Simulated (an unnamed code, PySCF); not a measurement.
# What different calculations give for F2Sc+ (SMILES [F][Sc+][F])

```csv
quantity,value,level,conditions
highest occupied level,-17.17 eV,"B3LYP/def2-TZVPD, PySCF",[1]
highest occupied level,-15.57 eV,"PBE/def2-TZVPD, PySCF",[2]
highest occupied level,-19.89 eV,"ωB97X/def2-TZVPD, PySCF",[2]
highest occupied level,-19.88 eV,"ωB97X/def2-TZVPD, PySCF",[1]
mean static polarisability,19.1 bohr³,"B3LYP/def2-TZVPD, PySCF",[1]
mean static polarisability,20.0 bohr³,"PBE/def2-TZVPD, PySCF",[2]
mean static polarisability,18.8 bohr³,"ωB97X/def2-TZVPD, PySCF",[1]
mean static polarisability,18.6 bohr³,"ωB97X/def2-TZVPD, PySCF",[2]
orbital gap,7.72 eV,"B3LYP/def2-TZVPD, PySCF",[1]
orbital gap,5.56 eV,"PBE/def2-TZVPD, PySCF",[2]
orbital gap,13.42 eV,"ωB97X/def2-TZVPD, PySCF",[1]
orbital gap,13.48 eV,"ωB97X/def2-TZVPD, PySCF",[2]
vertical electron affinity (to the doublet; negative means unbound),6.67 eV,"RI-MP2/CBS(def2-TZVPPD,def2-QZVPPD)+[CCSD(T)-MP2]/def2-TZVPPD, the unnamed code",[3]
```

[1] gas phase, geometry ωB97X-D3(BJ)/def2-TZVP. [2] gas phase, geometry PBE0-D3(BJ)/def2-TZVP. [3] geometry B3LYP-D3(BJ)/def2-TZVP (unnamed code). Frozen core, no spin-orbit coupling.

Read each number with its level of theory.
